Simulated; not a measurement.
YbSi2:
```
YbSi2
1.0
    3.96623     0.00000     0.00000
   -1.98312     3.43486     0.00000
    0.00000     0.00000     3.75644
Yb Si
1 2
Direct
  0.00000   0.00000   0.00000
  0.66667   0.33333   0.50000
  0.33333   0.66667   0.50000
```

Relaxed with LDA. Special points in fractions of this cell's reciprocal vectors: Γ (0.000, 0.000, 0.000); M (0.500, 0.000, 0.000); K (0.333, 0.333, 0.000); A (0.000, 0.000, 0.500); L (0.500, 0.000, 0.500); H (0.333, 0.333, 0.500).

Q: List the band energies nearest the Fermi level at these points for LDA in a plane-wave PAW code.

A: In eV from the Fermi level; about four levels below and three above (degenerate sets whole), none deeper than 8.9 eV; points with the same levels are listed once.

```json
[
 {"k": "Γ", "below": "-0.79 -0.79 -0.61 -0.35", "above": "0.06 1.57 1.57"},
 {"k": "M", "below": "-0.73 -0.73 -0.68 -0.65 -0.56", "above": "1.85 2.77 3.58"},
 {"k": "K", "below": "-0.68 -0.64 -0.47 -0.47", "above": "1.76 1.76 1.99"},
 {"k": "A", "below": "-0.68 -0.68 -0.61 -0.46 -0.46", "above": "0.59 1.41 1.41"},
 {"k": "L", "below": "-0.70 -0.70 -0.68 -0.64", "above": "0.40 3.96 4.66"},
 {"k": "H", "below": "-0.73 -0.70 -0.70 -0.64", "above": "1.27 3.50 3.50"}
]
```

Space group P6/mmm. The first step of the workflow began from a Materials Project structure, measured or hypothetical; the Crystallography Open Database files this formula in space group No. 191, but the cells were not matched. Whether it is the stable phase at ambient conditions was not checked. The LDA relaxation kept the symmetry of its start; of distortions, only those at the zone centre were tested. No spin polarisation was allowed. The 4f shell is in the valence. No Hubbard U is applied. Scalar-relativistic: spin–orbit coupling is off unless named, which matters more the heavier the elements.

Potentials: the later of the program's two PAW sets.
